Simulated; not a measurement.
An unnamed-code run. Input:

Unnamed-code input:
```yaml
crystal:
  lattice:
    - [0.0, 2.7348984683, 2.7348984683]
    - [2.7348984683, 0.0, 2.7348984683]
    - [2.7348984683, 2.7348984683, 0.0]
  atoms:
    - { symbol: Si, position: [0.75, 0.75, 0.75] }
    - { symbol: Si, position: [0.5, 0.5, 0.5] }
kpoints:
  mp_grid: { grid: [9, 9, 9] }
  band_path:
    path:
      - [[0.0, 0.0, 0.0], [0.5, 0.0, 0.5], [0.625, 0.25, 0.625]]  # Γ-X-U
      - [[0.375, 0.375, 0.75], [0.0, 0.0, 0.0], [0.5, 0.5, 0.5], [0.5, 0.25, 0.75], [0.5, 0.0, 0.5]]  # K-Γ-L-W-X
      - [VBM, CBM]
    npoints: 18
basis: { xc_grid: 2 }
hamiltonian:
  xc: pbe
  pseudopotentials: { paw: { folder: ./paw }, kind: paw }
scf:
  n_extra_bands: 8
  convergence: { dr2_threshold: 0.0000000001 }
  occupations: { method: fixed }
checkpoint: { write: static.run }
output:
  forces: true
  stress: true
  eigenvalues: true
  cutoff_correction: 700 eV
  dos:
    e_range: [-15.0, 12.0]
    de: 0.05
    nscf_kmesh: { grid: [13, 13, 13] }
    projected: { site_lists: { cell: [Si] } }
```

Output (shortened):

```
Pseudopotentials: kind: paw
Pseudopotential: Si, paw, valence charge 4
Functional definition: PBE
Crystal: 2 atoms, lattice volume = 40.912 Å³
Basis set: ecut = 420 eV, 821 PW (Γ), exchange–correlation on 54×54×54 points (8 copies of the dense FFT grid, shifted against one another)
Bands: 12, of which v1, the nominal top of the filled ones, is band 4 counted from 1 (3 counted from 0)
Symmetry: 48 space group operations
Space group: Fd-3m (ITA 227), of the structure as read, at distance tolerance 3.4e-5 Å
k-points: 35 of 729
Initial density: superposition of atomic densities (chi_scale 0.1, normalization cell)
Initial wavefunctions: pseudopotential atomic-orbital guess
Eigensolver: davidson
Functional: x = pbe(κ = 0.804, μ = 0.2195149727645171), c = pbe(β = 0.06672455060314922)
SCF iter   1: F=—  HF=-1271.789428 eV  |F-HF|=—  |Δ(HF+E_count)|=         —  Δρ=4.51e-2  dr2=7.54e-1  ethr=3.10e-3  ⟨swp⟩=4.4  Hψ=2441  notcnv=0  defer=196
all-band conjugate gradients solve this SCF's bands
preconditioner: auto → none
SCF iter   2: F=—  HF=-1271.643150 eV  |F-HF|=—  |Δ(HF+E_count)|=   1.46e-1  Δρ=2.01e-2  dr2=1.31e-1  ethr=3.10e-3  ⟨swp⟩=1.4  Hψ=720  notcnv=0  defer=196
SCF iter   3: F=—  HF=-1271.621678 eV  |F-HF|=—  |Δ(HF+E_count)|=   2.15e-2  Δρ=1.40e-3  dr2=5.19e-4  ethr=1.64e-3  ⟨swp⟩=2.0  Hψ=381  notcnv=0  defer=197
SCF iter   4: F=—  HF=-1271.622078 eV  |F-HF|=—  |Δ(HF+E_count)|=   4.00e-4  Δρ=2.35e-4  dr2=1.32e-5  ethr=6.49e-6  ⟨swp⟩=2.0  Hψ=529  notcnv=0  defer=204
SCF iter   5: F=—  HF=-1271.622092 eV  |F-HF|=—  |Δ(HF+E_count)|=   1.46e-5  Δρ=4.18e-5  dr2=7.85e-7  ethr=1.64e-7  ⟨swp⟩=2.3  Hψ=441  notcnv=0  defer=145
SCF iter   6: F=—  HF=-1271.622092 eV  |F-HF|=—  |Δ(HF+E_count)|=   4.53e-7  Δρ=5.40e-6  dr2=1.63e-8  ethr=9.82e-9  ⟨swp⟩=2.0  Hψ=454  notcnv=0  defer=113
SCF iter   7: F=-1271.622092 eV  HF=-1271.622092 eV  |F-HF|=4.71e-11  |Δ(HF+E_count)|=   2.13e-9  Δρ=2.90e-7  dr2=6.93e-11  ethr=1.25e-12  ⟨swp⟩=10.6  Hψ=3566  notcnv=0
SCF 1 converged in 7 iterations: F = -1271.622092 eV  dr2 = 6.93e-11
NSCF: frozen V_eff on 16 k-points
NSCF: frozen V_eff on 16 k-points
NSCF: frozen V_eff on 16 k-points
NSCF: frozen V_eff on 16 k-points
NSCF: frozen V_eff on 1 k-points
NSCF: frozen V_eff on 3 k-points
NSCF: frozen V_eff on 13 k-points
NSCF: frozen V_eff on 11 k-points
NSCF: frozen V_eff on 7 k-points
NSCF: frozen V_eff on 13 k-points
NSCF: frozen V_eff on 12 k-points
NSCF: frozen V_eff on 4 k-points
NSCF: frozen V_eff on 6 k-points
NSCF: frozen V_eff on 6 k-points
NSCF: frozen V_eff on 6 k-points
NSCF: frozen V_eff on 4 k-points
NSCF: frozen V_eff on 6 k-points
NSCF: frozen V_eff on 4 k-points
NSCF: frozen V_eff on 4 k-points
NSCF: frozen V_eff on 2 k-points
NSCF: frozen V_eff on 129 k-points
NSCF: frozen V_eff on 84 k-points
SCF converged after 7 iterations
Free energy (F): -1271.622092 eV
Harris-Foulkes:  -1271.622092 eV  (|F-HF|=4.71e-11)
Internal energy: -1271.622092 eV  (E = F + TS)
E sigma→0 (E₀):  -1271.622092 eV
Estimated correction to a cutoff of 700 eV: -0.000661 eV
Fermi energy:    5.996367 eV
--- Per-component energies (eV) ---
  E_band       = 7.943074
  E_kinetic    = 80.641755
  E_local      = -50.280219  (includes V_loc(G=0)·N_el)
  E_nonlocal   = 45.368385
  E_hartree    = 15.187415
  E_xc         = -112.538582
  E_vxc        = -95.003759  (∫ρ·V_xc dr)
  E_paw        = -1023.102607  (= ΣΔE_a)
  E_vpaw       = -3.157939  (= ΣTr[D̂ρ^β])
  E_aug_tail   = 0.000076  (compensation charges beyond the density's cutoff)
  E_ewald      = -226.898316
  E_smearing   =  0.000000  (= −TS)
  E_closure    = 0.000000  (closes the sum)
  Σ components = -1271.622092   (vs F -1271.622092, Δ=0.00e0)
  [band-id]    e_kinetic+e_local+e_nonlocal+2·e_hartree+e_vxc+e_vpaw+e_augmentation_tail = 7.943130   (vs E_band 7.943074, Δ=5.57e-5)
--- Forces (eV/Å), atoms counted from 1 ---
  atom   1  Si     0.00000000     0.00000000     0.00000000
  atom   2  Si     0.00000000     0.00000000     0.00000000
  max |Σ_I F_I| component: 1.67e-16 eV/Å
--- Stress (GPa, compression-positive) ---
        0.003684       0.000000       0.000000
        0.000000       0.003684       0.000000
        0.000000       0.000000       0.003684
  P = ⅓ Tr σ = 0.0037 GPa (0.037 kbar)
  The stress holds the Pulay correction. Without it, at fixed plane waves, as pw.x and ABINIT print it: P = 0.0010 GPa
  The stress includes an estimate of the error left by incomplete SCF convergence (largest component -0.0001 GPa).
--- Band table (eV; the first three rows and the last of 35) ---
  k-point 0: bands = ["-5.8198", "5.9964", "5.9964", "5.9964", "8.5479", "8.5479", "8.5479", "9.1128", "13.7075", "13.7075", "13.8638", "17.1664"]
  k-point 1: bands = ["-5.6613", "4.6551", "5.7637", "5.7637", "8.4783", "8.8904", "8.8904", "10.2747", "13.3012", "13.3012", "14.5006", "16.6848"]
  k-point 2: bands = ["-5.1959", "2.6047", "5.3461", "5.3461", "8.0535", "9.4151", "9.4151", "12.2564", "13.0768", "13.0768", "15.0162", "17.1759"]
  k-point 34: bands = ["-2.1844", "-1.0433", "2.0343", "2.6635", "9.8311", "9.9451", "10.5613", "12.3007", "15.3060", "16.7295", "18.5085", "19.8666"]
  band table: 12 of 12 bands, residual norms ≤ 1.0e-3 eV
```

Cost: about 10 core-seconds (a rough figure) on shared cores.

The cell was relaxed with PBE under the symmetry of its start.

Potentials: the earlier of the program's two PAW sets.

The unnamed code is a plane-wave DFT program.
